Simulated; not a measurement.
CrO2:
```
CELL_PARAMETERS angstrom
      4.39199     0.00000     0.00000
      0.00000     4.39199     0.00000
      0.00000     0.00000     2.88840
ATOMIC_POSITIONS crystal
  Cr 0.00000 0.00000 0.50000
  Cr 0.50000 0.50000 0.00000
  O  0.19663 0.19663 0.00000
  O  0.80337 0.80337 0.00000
  O  0.30337 0.69663 0.50000
  O  0.69663 0.30337 0.50000
```
The run started spin-polarised and ended ferromagnetic.

Relaxed with PBEsol. Special points in fractions of this cell's reciprocal vectors: Γ (0.000, 0.000, 0.000); X (0.000, 0.500, 0.000); M (0.500, 0.500, 0.000); Z (0.000, 0.000, 0.500); R (0.000, 0.500, 0.500); A (0.500, 0.500, 0.500).

List the band energies nearest the Fermi level at these points for plane-wave PAW PBEsol.

In eV from the Fermi level; about four levels below and three above (degenerate sets whole), none deeper than 8.9 eV; points with the same levels are listed once.

```tsv
k	below	above
Γ ↑	-1.15 -1.15 -1.13 -0.69	1.17 1.26 3.87 3.87
X ↑	-0.75 -0.75 -0.32 -0.32	0.36 0.36 3.38 3.38
M ↑	-1.49 -1.49 -1.13 -1.13	0.92 0.92 2.83 2.83
Z ↑	-0.64 -0.64 -0.03 -0.03	0.80 0.80 2.50 2.50
R ↑	-1.49 -1.49 -0.63 -0.63	0.97 0.97 1.72 1.72
A ↑	-0.63 -0.63 -0.30 -0.30	0.07 0.07 3.03 3.03
Γ ↓	-1.83 -1.47 -1.47 -1.03	0.79 0.83 1.07 1.07
X ↓	-3.04 -3.04 -1.87 -1.87	1.49 1.49 1.69 1.69
M ↓	-2.68 -2.68 -2.31 -2.31	0.82 0.82 1.09 1.09
Z ↓	-3.83 -3.83 -2.76 -2.76	1.58 1.58 2.01 2.01
R ↓	-3.34 -3.34 -2.21 -2.21	0.52 0.52 2.05 2.05
A ↓	-2.55 -2.55 -1.79 -1.79	1.20 1.20 1.88 1.88
```

Space group P4_2/mnm (rutile). Symmetry was held in the PBEsol relaxation. Spin order of the final state: ferromagnetic, chosen from 5 collinear starts compared on coarse meshes (ties went to the first, and starts can fall back to one state), not a proven ground state. Textbook magnetic order: ferromagnetic. No Hubbard U is applied. The compound may be a true metal, but semilocal functionals without U, or a wrong spin order, can also close a gap.

Potentials: the later of the program's two PAW sets.
